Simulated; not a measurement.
Property card for ZnSnN2

ZnSnN2:
```xyz
4
Lattice="1.5685 0.9056 5.0797 -1.5685 0.9056 5.0797 0.0000 -1.8112 5.0797" Properties=species:S:1:pos:R:3 pbc="T T T"
Sn     0.0000     0.0000     0.0000
Zn     0.0000     0.0000     7.6196
N      0.0000     0.0000     3.8464
N      0.0000     0.0000    11.3928
```

Space group R-3m (No. 166); conventional cell a = b = 3.137 Å, c = 15.239 Å, α = β = 90.00°, γ = 120.00°.

Method: LDA (plane waves, PAW). The cell and atoms are relaxed at this level. Other levels are named where they apply.

### Cell and energy

- Volume per atom = 10.82 Å³
- Density = 8.14 g/cm³
- Formation energy from the elements (no fitted shifts) = 0.072 eV/atom

### Electronic structure

* **Band gap**: 0.68 eV (indirect)
* **Valence-band maximum**: off the standard path, at k = (-0.029, 0.185, -0.214) in fractions of the reciprocal vectors
* **Conduction-band minimum**: at F (3 equivalent valleys)
* **Smallest direct gap on the standard path**: 0.74 eV
* **Electron effective mass**: 0.24, 0.26, 0.68 mₑ (principal values)

### Mechanics

- Bulk modulus (Birch–Murnaghan fit) = 197 GPa
- Pressure derivative B′ = 4.8
- Elastic constants (relaxed ions, GPa) = C11 = 392, C12 = 134, C13 = 94.2, C14 = -60.3, C33 = 357, C44 = 18.7
- Mechanical stability = unstable (C has a negative eigenvalue)

### Phonons

Highest zone-centre frequency (without LO–TO term): 563 cm⁻¹
Zone-centre stability: no imaginary mode at Γ

The cell is a constructed one: a structure type filled with these elements; neither database checked (COD, Materials Project) lists it. Its standing as an ambient phase is unchecked. Symmetry was held in the LDA relaxation. The references are the lowest solids computed at this level, not always the standard phases (solids in place of the gases). Scalar-relativistic: spin–orbit coupling is off unless named, which matters more the heavier the elements.

Potentials: the earlier of the program's two PAW sets. The files were generated under PBE; for other functionals the program regenerates the frozen cores, and for LDA and PBEsol the local potential too.
